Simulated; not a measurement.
Problem. VS$_{2}$ (CdI2 type, space group No. 164) is relaxed with PBEsol in a plane-wave PAW code. What lattice parameters of the conventional cell result?

Solution. a = 3.127 Å, c = 5.756 Å.

Problem. Give the free coordinates with the occupied sites.

Solution. In one choice of origin and axes:

```csv
atom,site,symmetry,x,y,z
V,1a,-3m.,0.0000,0.0000,0.0000
S,2d,3m.,0.3333,0.6667,0.2544
```

Problem. Is it a metal or does it have a gap at this level?

Solution. No gap at this level.

Space group P-3m1 (CdI2 type). The first step of the workflow began from a Materials Project structure, measured or hypothetical; the Crystallography Open Database copy checked does not list it. Its standing as an ambient phase is unchecked. The cell was relaxed with PBEsol under the symmetry of its start; of distortions, only those at the zone centre were tested. The workflow began spin-polarised and lost its moments. A crystal of weakly bound layers computed without a dispersion correction: the cell and the soft elastic constants depend strongly on that.

Potentials: the later of the program's two PAW sets.
